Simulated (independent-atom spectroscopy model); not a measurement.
Simulated: angle-resolved photoelectron peak ratio of a uniform film on a substrate, with effective attenuation lengths from TPP-2M inelastic mean free paths (nominal band gaps) corrected for elastic scattering by the single-scattering albedo, Dirac-Hartree-Slater cross sections, magic-angle geometry in the dipole approximation. Angles are from the surface normal. Film MgO (3.35 g/cm³) on Si (2.33 g/cm³), photon energy 1486.7 eV, peaks Mg 1s (film) and Si 2s (substrate).

Attenuation lengths: 0.560 nm for the film peak in the film, 2.78 nm for the substrate peak in the film and 2.75 nm in the substrate.

Task: The model is R = R∞·[1 − exp(−d/(L_f cos θ))]/exp(−d/(L_s cos θ)), with L_f and L_s the lengths of the film and substrate peaks in the film, and R∞ = 2.445 the ratio of the two bulk signals. How thick is the film?

```
emission angle (°)  film/substrate ratio
                 0                  5.29
                10                  5.36
                20                  5.59
                30                  6.03
                40                  6.83
                45                  7.46
                50                  8.36
                55                  9.71
```

Result: d = 2.2 nm. At normal emission 1 − exp(−d/L_f) = 0.980 and exp(−d/L_s) = 0.453, which gives R ≈ 5.29.
